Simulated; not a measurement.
# HfSi and its competing phases

The calculation used DFT PBE, scalar-relativistic, plane waves, PAW. Settings: cutoff 420 eV, Γ-centred meshes spaced at most about 0.3 Å⁻¹, and about 0.25 Å⁻¹ or finer for metals (2π included), Gaussian smearing. No spin polarisation.

Energies over the elements count from the elements' standard structures at the same level, with no fitted energy shifts.

Temperature and zero-point effects are left out. These runs have no spin–orbit coupling, which can matter for Hf.

The competitors are the elements and 5 reference phases of this chemical system (from databases or known types: Hf2Si, Hf3Si2, Hf5Si3, HfSi, HfSi2), relaxed at the same level; other known phases may be missing.

The candidate was reached from: random cell.

Space group I4/mmm (No. 139). a = 5.300 Å, b = 5.300 Å, c = 6.133 Å, α = 90.00°, β = 90.00°, γ = 90.00°
```
atom  site  symmetry       x       y       z
  Hf    4d      -4m2  0.5000  0.0000  0.2500
  Si    4e       4mm  0.0000  0.0000  0.7154
```

**Question.** Where does it stand against these competitors?

**Answer.** Not the lowest form: another structure of the same formula lies lower. Its formation energy is 0.169 eV/atom. The lowest competing phase at this composition is this:

| phase | space group | source | share of atoms | ΔE_f (eV/atom) |
| --- | --- | --- | --- | --- |
| HfSi | Pnma (No. 62) | Materials Project | 1.0000 | -0.813 |

The candidate lies 0.98 eV/atom above this phase. The candidate matches no cell in the subsets of the Crystallography Open Database and the Materials Project at hand. The margin is far too high for a likely synthesis.
